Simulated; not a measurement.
An input for a plane-wave PAW code:

```yaml
crystal:
  lattice:
    - [-2.3519857021, 2.3519857021, 6.1594081013]
    - [2.3519857021, -2.3519857021, 6.1594081013]
    - [2.3519857021, 2.3519857021, -6.1594081013]
  atoms:
    - { symbol: Ac, position: [0.0, 0.0, 0.0] }
    - { symbol: Ag, position: [0.75, 0.25, 0.5] }
    - { symbol: Ag, position: [0.25, 0.75, 0.5] }
    - { symbol: Ge, position: [0.374, 0.374, 0.0] }
    - { symbol: Ge, position: [0.626, 0.626, 0.0] }
basis:
  ecutwfc: 600
  ecutrho_ratio: 5
kpoints:
  mp_grid: { grid: [6, 6, 6] }
hamiltonian:
  xc: pbesol
scf:
  occupations: { method: gaussian, width: 0.05 }
output:
  forces: true
  stress: true
  eigenvalues: true
```

Launched as:
```sh
dft run input.yaml --threads 8 --pin off --max-ram 12288MiB --backend cpu --events-out ev --progress --plain --runs-dir out
```

This is a trial structure made by placing the elements on a prototype's sites, so it needn't be the stable form.

The output:

```
Pseudopotentials: kind: paw
Pseudopotential: Ac, paw, valence charge 21, recommended cutoff 590 eV (normal), Ac.paw
Pseudopotential: Ag, paw, valence charge 19, recommended cutoff 420 eV (normal), Ag.paw
Pseudopotential: Ge, paw, valence charge 14, recommended cutoff 420 eV (normal), Ge.paw
Crystal: 5 atoms, lattice volume = 136.291 Å³
Basis set: ecut = 600 eV, 4521 PW (Γ), FFT grids on a1+a3, a2+a3, a3, exchange–correlation on 90×90×128 points (8 copies of the dense FFT grid, shifted against one another)
Bands: 53, of which v1, the nominal top of the filled ones, is band 44 counted from 1 (43 counted from 0)
Symmetry: 16 space group operations
Space group: I4/mmm (ITA 139), of the structure as read, at distance tolerance 5.1e-5 Å
k-points: 30 of 216
Initial density: superposition of atomic densities (chi_scale 0.1, normalization cell, long waves kept (reshape's long-wave potential 0.01 eV rms))
Initial wavefunctions: pseudopotential atomic-orbital guess
Functional: x = pbesol(κ = 0.804, μ = 0.12346), c = pbesol(β = 0.046)
```

```
SCF iter   1: F=—  HF=-39417.581049 eV  |F-HF|=—  |Δ(HF+E_count)|=         —  Δρ=1.29e-1  dr2=5.06e1  ethr=3.10e-3  ⟨swp⟩=12.3  Hψ=7616  notcnv=0
SCF iter   2: F=—  HF=-39412.929982 eV  |F-HF|=—  |Δ(HF+E_count)|=    4.65e0  Δρ=5.31e-2  dr2=1.19e1  ethr=3.10e-3  ⟨swp⟩=3.2  Hψ=3224  notcnv=0  defer=133
SCF iter   3: F=—  HF=-39411.114867 eV  |F-HF|=—  |Δ(HF+E_count)|=    1.82e0  Δρ=1.97e-2  dr2=1.34e0  ethr=3.10e-3  ⟨swp⟩=4.3  Hψ=2938  notcnv=0  defer=111
SCF iter   4: F=—  HF=-39410.863275 eV  |F-HF|=—  |Δ(HF+E_count)|=   2.52e-1  Δρ=6.21e-3  dr2=1.34e-1  ethr=1.54e-3  ⟨swp⟩=3.7  Hψ=2712  notcnv=0  defer=117
SCF iter   5: F=—  HF=-39410.832392 eV  |F-HF|=—  |Δ(HF+E_count)|=   3.09e-2  Δρ=1.55e-3  dr2=5.42e-3  ethr=1.54e-4  ⟨swp⟩=3.2  Hψ=2691  notcnv=0  defer=117
SCF iter   6: F=—  HF=-39410.829316 eV  |F-HF|=—  |Δ(HF+E_count)|=   3.08e-3  Δρ=5.88e-4  dr2=6.53e-4  ethr=6.23e-6  ⟨swp⟩=2.2  Hψ=2794  notcnv=0  defer=112
SCF iter   7: F=—  HF=-39410.829251 eV  |F-HF|=—  |Δ(HF+E_count)|=   6.52e-5  Δρ=1.56e-4  dr2=9.35e-5  ethr=7.51e-7  ⟨swp⟩=2.5  Hψ=2229  notcnv=0  defer=112
SCF iter   8: F=—  HF=-39410.829196 eV  |F-HF|=—  |Δ(HF+E_count)|=   5.44e-5  Δρ=6.55e-5  dr2=1.45e-5  ethr=1.08e-7  ⟨swp⟩=2.0  Hψ=1638  notcnv=0  defer=112
SCF iter   9: F=—  HF=-39410.829193 eV  |F-HF|=—  |Δ(HF+E_count)|=   3.09e-6  Δρ=1.45e-5  dr2=5.77e-7  ethr=1.67e-8  ⟨swp⟩=2.0  Hψ=2047  notcnv=0  defer=112
SCF iter  10: F=-39410.829193 eV  HF=-39410.829193 eV  |F-HF|=6.10e-9  |Δ(HF+E_count)|=   1.07e-7  Δρ=1.84e-6  dr2=8.66e-9  ethr=1.15e-10  ⟨swp⟩=15.5  Hψ=9270  notcnv=0
```

```
SCF 1 converged in 10 iterations: F = -39410.829193 eV  dr2 = 8.66e-9
SCF converged after 10 iterations
Free energy (F): -39410.829193 eV
E sigma→0 (E₀):  -39410.826554 eV
Entropy (-TS):   -0.005278 eV (-1.056 meV/atom)
Fermi energy:    10.829903 eV
--- Per-component energies (eV) ---
  E_band       = -1626.487684
  E_kinetic    = 1659.247422
  E_local      = -14167.123364  (includes V_loc(G=0)·N_el)
  E_nonlocal   = 1633.940752
  E_hartree    = 5970.446904
  E_xc         = -1124.310340
  E_vxc        = -812.950830  (∫ρ·V_xc dr)
  E_paw        = -23102.996962  (= ΣΔE_a)
  E_vpaw       = -1880.502767  (= ΣTr[D̂ρ^β])
  E_aug_tail   = 0.000672  (compensation charges beyond the density's cutoff)
  E_ewald      = -10282.748158
  E_core_change = 2.719159  (= ΣΔE_core)
  E_smearing   = -0.005278  (= −TS)
--- Forces (eV/Å), atoms counted from 1 ---
  atom   1  Ac     0.00000000     0.00000000     0.00000000
  atom   2  Ag     0.00000000     0.00000000     0.00000000
  atom   3  Ag     0.00000000     0.00000000     0.00000000
  atom   4  Ge     0.00000000     0.00000000     0.32155075
  atom   5  Ge     0.00000000     0.00000000    -0.32155075
--- Stress (GPa, compression-positive) ---
      -10.398138       0.000000       0.000000
        0.000000     -10.398138       0.000000
        0.000000       0.000000     -13.149237
  P = ⅓ Tr σ = -11.3152 GPa (-113.152 kbar)
```

In short (PBEsol): pressure -11.3 GPa, gap on the mesh zero (metallic), largest force component 0.322 eV/Å.

It ran for 8 s on 8 threads of Arm Neoverse N1, with other jobs on the host, peak memory 1.3 GiB.

Total energies depend on the potentials used, so only differences within one code and one set of settings carry meaning.

Scalar-relativistic only: spin–orbit splittings of the heavy atoms' levels are missing. The cell is a metal with an odd number of electrons, and spin polarisation wasn't tried. The k-mesh is coarse, so small energy differences aren't converged.
